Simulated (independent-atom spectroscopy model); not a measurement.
## X-ray reflectivity of SrTiO₃ / SiC

Simulated: specular X-ray reflectivity by Parratt recursion with Névot-Croce roughness and Henke factors; no beam divergence or background; θ is the grazing angle of incidence, not 2θ. Photon energy 8047.8 eV; layers from the top.

| layer | density (g/cm³) | thickness (nm) | roughness of its top (nm) |
| --- | --- | --- | --- |
| SrTiO₃ | 4.72 | 13.9 | 0.84 |
| SiC | 3.21 | substrate | 0.45 |

```tsv
θ (°)	log₁₀ R
0.1	-0.01
0.15	-0.02
0.2	-0.04
0.25	-0.07
0.3	-0.33
0.35	-0.79
0.4	-1.50
0.45	-2.05
0.5	-1.99
0.55	-2.04
0.6	-2.28
0.65	-2.71
0.7	-3.18
0.75	-3.18
0.8	-3.05
0.85	-3.10
0.9	-3.34
0.95	-3.78
1	-4.29
1.05	-4.15
1.1	-3.94
1.15	-3.95
1.2	-4.16
1.25	-4.63
1.3	-5.43
1.35	-5.16
1.4	-4.79
1.45	-4.73
1.5	-4.90
1.55	-5.34
1.6	-6.44
1.65	-6.28
1.7	-5.62
1.75	-5.48
1.8	-5.59
1.85	-5.93
1.9	-6.62
1.95	-6.94
2	-6.38
2.05	-6.19
```

The reflectivity stays below one half from 0.3° on. Away from its ends the grid shows 6 minima deeper than 0.02 in log₁₀ R, and log₁₀ R is -6.2 at 2.05°.
